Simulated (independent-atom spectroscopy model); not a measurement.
Data sheet for BaFe₄Sb₁₂ from an independent-atom model

Density 7.652 g/cm³ (from a DFT-relaxed cell); formula mass 1820 g/mol; mass fractions Ba 7.5 %, Fe 12.3 %, Sb 80.2 %.

**Electron-excited X-ray lines.** Simulated for a thin foil from relativistic binary-encounter-Bethe cross sections with tabulated yields, Coster-Kronig feeding and branching; no absorption or detector response. Only a fixed set of main lines is modelled (Kα, Kβ; from Sc Lℓ, Lη, Lα, Lβ1-4,6,15, Lγ1-3; from Gd Mα and Mβ, which are rough), and Siegbahn partners within 80 eV are merged at their weighted mean. Lines under 0.5 % are left out.

Conditions: 300 keV beam, spectrum up to 20 keV.

```
energy (keV)  assignment  relative intensity
       0.615       Fe Lℓ                 2.4
       0.628       Fe Lη                0.64
       0.705    Fe Lα1,2                22.6
       0.718      Fe Lβ1                 6.5
       0.792    Fe Lβ3,4                 1.3
       3.188       Sb Lℓ                 3.8
       3.437       Sb Lη                 1.3
       3.604    Sb Lα1,2               100.0
       3.844      Sb Lβ1                43.8
       3.915    Sb Lβ3,4                16.8
       3.980      Sb Lβ6                0.78
       4.101   Sb Lβ2,15                12.6
       4.349      Sb Lγ1                 5.6
       4.465    Ba Lα1,2                 7.3
       4.600    Sb Lγ2,3                 3.4
       4.827      Ba Lβ1                 3.3
       4.897    Ba Lβ3,4                 1.3
       5.157   Ba Lβ2,15                 1.2
       5.531      Ba Lγ1                0.53
       6.400    Fe Kα1,2                32.4
       7.058    Fe Kβ1,3                 4.4
```

**Photon attenuation.** Calculated by the mixture rule from the Elam, Ravel and Sieber tables (narrow beam).

```
hν (keV)  μ/ρ (cm²/g)  half-value layer (mm)  photo (%)  coherent (%)  incoherent (%)
   8.048        269.3                0.00336       98.8           1.1             0.0
     8.4        240.7                0.00376       98.7           1.2             0.0
      10        151.9                0.00596       98.3           1.7             0.0
   17.48        33.88                 0.0267       95.7           4.1             0.3
      30        7.868                  0.115       90.3           8.4             1.3
      40        18.55                 0.0488       97.1           2.3             0.6
     200       0.3195                   2.83       60.5           8.5            31.0
     268       0.1912                   4.74       44.2           8.2            47.6
     660      0.07583                   11.9       10.8           3.6            85.6
   661.7      0.07569                   12.0       10.7           3.6            85.7
```

**Photoelectron survey.** Simulated survey. Each area is atoms × Dirac-Hartree-Slater cross section × dipole angular factor (unpolarised light) × TPP-2M mean free path, with flat transmission and tabulated elemental binding energies, so there are no chemical shifts. The TPP-2M gap parameter is set to 0, which shortens the paths if the solid is an insulator. Listed are full shells bound by more than 14 eV, with kinetic energy above 150 eV and area above 1 % of the strongest (a doublet is listed only if both partners pass the cuts on binding and kinetic energy, and then whole if its stronger partner passes 1 %); Auger lines and the 2s levels of N, O and F are left out, and shallow levels are bands in real solids.

Conditions: photon energy 1486.7 eV, 54.7° between source and analyser.

```
binding energy (eV)  assignment  relative intensity
               32.1    Sb 4d5/2                15.7
               33.3    Sb 4d3/2                10.9
               52.7       Fe 3p                 4.6
               89.9    Ba 4d5/2                 2.4
               91.3       Fe 3s                 2.1
               92.6    Ba 4d3/2                 1.6
               95.6       Sb 4p                23.7
              153.2       Sb 4s                 6.8
              178.6    Ba 4p3/2                 1.8
              192.0    Ba 4p1/2                0.87
              528.2    Sb 3d5/2               100.0
              537.5    Sb 3d3/2                68.7
              706.8    Fe 2p3/2                18.7
              719.9    Fe 2p1/2                 9.6
              766.4    Sb 3p3/2                49.9
              780.5    Ba 3d5/2                10.5
              795.7    Ba 3d3/2                 7.2
              812.7    Sb 3p1/2                23.1
              844.6       Fe 2s                 7.1
              940.0       Sb 3s                14.2
             1063.0    Ba 3p3/2                 3.5
             1137.0    Ba 3p1/2                 1.4
```

**X-ray fluorescence.** Calculated with the Sherman equation for a thick sample under monochromatic light: primary fluorescence only, ideal detector. Only a fixed set of main lines is modelled (Kα, Kβ; from Sc Lℓ, Lη, Lα, Lβ1-4,6,15, Lγ1-3; from Gd Mα and Mβ, which are rough), and Siegbahn partners within 80 eV are merged at their weighted mean. Lines under 1 keV or 0.3 % are left out.

Conditions: 59.54 keV photons, incidence 90°, take-off 30° from the surface.

| energy (keV) | assignment | relative intensity | depth (μm) |
| --- | --- | --- | --- |
| 3.604 | Sb Lα1,2 | 0.35 | 1.6 |
| 26.111 | Sb Kα2 | 52.6 | 45 |
| 26.359 | Sb Kα1 | 100.0 | 46 |
| 29.710 | Sb Kβ1,3 | 36.1 | 58 |
| 30.393 | Sb Kβ2 | 7.3 | 60 |
| 31.817 | Ba Kα2 | 2.7 | 19 |
| 32.194 | Ba Kα1 | 5.1 | 20 |
| 36.353 | Ba Kβ1,3 | 2.0 | 26 |
| 37.257 | Ba Kβ2 | 0.45 | 28 |

The depth is the 1/e sampling depth of each line in this geometry.
